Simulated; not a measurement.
Relaxed-ion elastic tensor of Si (hcp (Mg type), P6_3/mmc) in GPa (Voigt order), PBEsol in a plane-wave PAW code; density 3.34 g/cm³, 13.94 Å³ per atom.

```
 108  87.0  86.9   0.0   0.0   0.0
87.0   108  86.9   0.0   0.0   0.0
86.9  86.9   127   0.0   0.0   0.0
 0.0   0.0   0.0  29.5   0.0   0.0
 0.0   0.0   0.0   0.0  29.5   0.0
 0.0   0.0   0.0   0.0   0.0  10.7
```

Is the crystal mechanically stable?

Yes: the smallest eigenvalue of C is 10.7 GPa.

Work out the Voigt, Reuss and Hill averages.

K_V = 96.2, K_R = 95.4, K_H = 95.8; G_V = 19.5, G_R = 15.9, G_H = 17.7 GPa.

Give Young's modulus, Poisson's ratio, Pugh's ratio and the universal anisotropy index.

E = 9KG/(3K + G) = 50.0 GPa; ν = 0.41; K/G = 5.41 (ductile by the Pugh limit of 1.75); A_U = 5G_V/G_R + K_V/K_R − 6 = 1.13.

Estimate the sound speeds and the Debye temperature.

v_l = √((K + 4G/3)/ρ) = 5980 m/s, v_t = √(G/ρ) = 2300 m/s, mean 2610 m/s; Θ = (h/k)(3n/4πV)^(1/3) v_m = 323 K.

Solve the Christoffel equation for the three sound speeds along x, y, z.

Eigenvalues of C_ijkl n_j n_l equal ρv². In km/s, slowest first: x 1.79, 2.97, 5.69; y 1.79, 2.97, 5.69; z 2.97, 2.97, 6.17.

How much does each axis shrink under pressure?

Linear compressibilities β_i = Σ_j S_ij (j = 1 to 3): x 4.1, y 4.1, z 2.2 per TPa.

The start of the workflow was typed in or built on a structure type; the Crystallography Open Database copy checked does not list it. It is not the phase usual at ambient conditions (space group No. 227). Symmetry was held in the PBEsol relaxation; its stability against distortions is not shown here. As this level gives no gap, shear constants depend on the k-mesh and smearing (Fermi–Dirac, 0.1 eV here). On the denser mesh and wider smearing of the elastic run this cell carries a stress of 1.3 GPa.

Potentials: the earlier of the program's two PAW sets. The files were generated under PBE; for other functionals the program regenerates the frozen cores, and for LDA and PBEsol the local potential too.
